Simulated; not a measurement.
Yb:
```cif
data_Yb2
_chemical_formula_sum 'Yb2'
_space_group_name_H-M_alt 'Im-3m'
_space_group_IT_number 229
_space_group_name_Hall '-I 4 2 3'
_cell_length_a 3.98691
_cell_length_b 3.98691
_cell_length_c 3.98691
_cell_angle_alpha 90.000
_cell_angle_beta 90.000
_cell_angle_gamma 90.000
loop_
_atom_site_label
_atom_site_type_symbol
_atom_site_symmetry_multiplicity
_atom_site_Wyckoff_symbol
_atom_site_fract_x
_atom_site_fract_y
_atom_site_fract_z
_atom_site_occupancy
Yb1 Yb 2 a 0.00000 0.00000 0.00000 1
```
(The calculation used a cell of 1 atom; values per cell refer to that cell.)

A property workflow with PBEsol (plane waves, PAW), all on one shared machine, so costs are rough. They are CPU times relative to one bare SCF run on the 14×14×14 mesh, and much of their spread comes from the meshes listed.

```csv
step,"k-mesh, cutoff",relative cost
first relaxation (coarse mesh),"11×11×11, 420 eV",7
final relaxation,"14×14×14, 420 eV",5
"SCF, bands and DOS","14×14×14, 420 eV",5
SCF and bands with spin–orbit coupling,"11×11×11, 600 eV",7
elastic tensor (finite strains),"30×30×30, 420 eV",100
six volumes for the equation of state,"14×14×14, 420 eV",6
```

Two routes to the bulk modulus. The equation of state gives 23.0 GPa at cost 6; the elastic tensor gives K_Reuss = 23.5 GPa at cost 100, with the shear constants besides. The equation of state is cheaper, in part as the elastic run took a denser mesh. The moduli differ by 2.3 %.

The first step of the workflow began from a Materials Project structure, measured or hypothetical; the Crystallography Open Database copy checked does not list it. It is not the phase usual at ambient conditions (space group No. 225). The PBEsol relaxation kept the symmetry of its start; its stability against distortions is not shown here. The run is not spin-polarised. The 4f shell is in the valence. No Hubbard U is applied. As this level gives no gap, shear constants depend on the k-mesh and smearing (Fermi–Dirac, 0.1 eV here). Spin–orbit coupling is left out wherever it is not named.

Potentials: the earlier of the program's two PAW sets. The files were generated under PBE; for other functionals the program regenerates the frozen cores, and for LDA and PBEsol the local potential too.
